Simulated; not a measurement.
The relaxed structure here is a generated cell of Si2W: the first start was made by placing the elements on the sites of a structure type, and the end was not matched to a known phase here, so it may be hypothetical. Known forms of Si2W include space group No. 139.

A relaxed structure of Si$_{2}$W. Space group Pmm2 (No. 25). The numbers are results of PBE (plane waves to 420 eV, PAW, scalar-relativistic), not measurements.

```cif
data_Si8W4
_chemical_formula_sum 'W4 Si8'
_space_group_name_H-M_alt 'Pmm2'
_space_group_IT_number 25
_space_group_name_Hall 'P 2 -2'
_cell_length_a 6.22189
_cell_length_b 12.53712
_cell_length_c 2.72926
_cell_angle_alpha 90.000
_cell_angle_beta 90.000
_cell_angle_gamma 90.000
loop_
_space_group_symop_operation_xyz
  'x, y, z'
  '-x, -y, z'
  '-x, y, z'
  'x, -y, z'
loop_
_atom_site_label
_atom_site_type_symbol
_atom_site_symmetry_multiplicity
_atom_site_Wyckoff_symbol
_atom_site_fract_x
_atom_site_fract_y
_atom_site_fract_z
_atom_site_occupancy
W1 W 1 c 0.50000 0.00000 0.59024 1
W2 W 1 d 0.50000 0.50000 0.61662 1
W3 W 2 g 0.00000 0.25025 0.39259 1
Si1 Si 4 i 0.21167 0.10291 0.00894 1
Si2 Si 4 i 0.25076 0.37194 0.99312 1
```

* **Volume per atom**: 17.74 Å³
* **Density**: 7.49 g/cm³
* **Band gap**: no gap (metallic)
* **Density of states at the Fermi level**: about 0.42 states/eV/atom (0.05 eV Fermi–Dirac broadening, 8×4×17 k-mesh)
* **Shortest distances**: Si–W 2.44 Å; Si–Si 2.58 Å; W–W 2.73 Å
* **k-mesh**: 8×4×17

Band energies at high-symmetry points (eV from the Fermi level; labels of this space group; no spin-orbit coupling), from −5 eV up to 2.0 eV:

| point | energies |
|---|---|
| Γ | -4.61 -4.44 -4.04 -3.83 -3.56 -3.27 -3.24 -3.20 -2.72 -2.52 -2.12 -1.63 -0.05 0.86 1.01 1.16 1.24 1.28 1.42 1.50 1.62 1.67 1.77 1.94 |
| X | -4.42 -4.36 -4.17 -3.90 -3.50 -3.23 -3.01 -2.96 -2.82 -2.38 -2.22 -1.81 -1.26 -0.62 0.83 0.95 1.11 1.19 1.27 1.35 1.49 1.49 1.52 1.60 1.79 |
| S | -4.42 -4.33 -4.16 -4.15 -3.64 -3.18 -3.08 -2.98 -2.95 -2.37 -1.70 -1.59 -1.33 -0.25 0.05 0.75 0.87 1.13 1.15 1.27 1.35 1.49 1.49 1.80 |
| Y | -4.91 -4.65 -3.83 -3.75 -3.51 -3.25 -3.21 -3.21 -2.72 -2.58 -2.06 -1.59 0.00 0.86 1.04 1.13 1.24 1.25 1.43 1.48 1.72 1.77 1.78 1.84 1.90 |
| Z | -4.75 -4.66 -4.40 -4.19 -3.98 -3.61 -3.50 -3.50 -3.09 -2.38 -1.67 -1.53 -1.53 -1.30 -1.27 -1.08 -0.16 0.15 0.22 0.37 1.08 1.40 1.42 1.74 1.89 |
| U | -4.93 -4.62 -4.43 -4.29 -4.20 -4.09 -2.99 -1.99 -1.73 -1.45 -1.28 -1.27 -1.25 -0.79 -0.68 -0.61 0.46 0.54 1.03 1.14 1.31 1.37 1.58 1.83 |
| R | -4.90 -4.64 -4.37 -3.96 -3.93 -3.24 -2.21 -1.30 -1.26 -1.24 -1.24 -0.91 -0.84 -0.69 -0.57 0.32 0.48 0.53 0.61 0.88 1.14 1.36 1.86 |
| T | -4.97 -4.76 -4.51 -4.41 -4.29 -3.89 -3.76 -3.60 -3.43 -2.90 -2.67 -2.23 -1.85 -1.36 -1.22 -0.71 -0.35 -0.12 0.25 0.34 0.61 0.64 0.91 1.12 1.40 1.72 |

No spin polarisation in the result.

The run could not lose the symmetry of its start: the end is stationary, and may be a saddle point rather than a minimum.

It was reached from a disturbed copy of a P4/nmm (No. 129) cell, against which it lies -0.03 eV/atom.
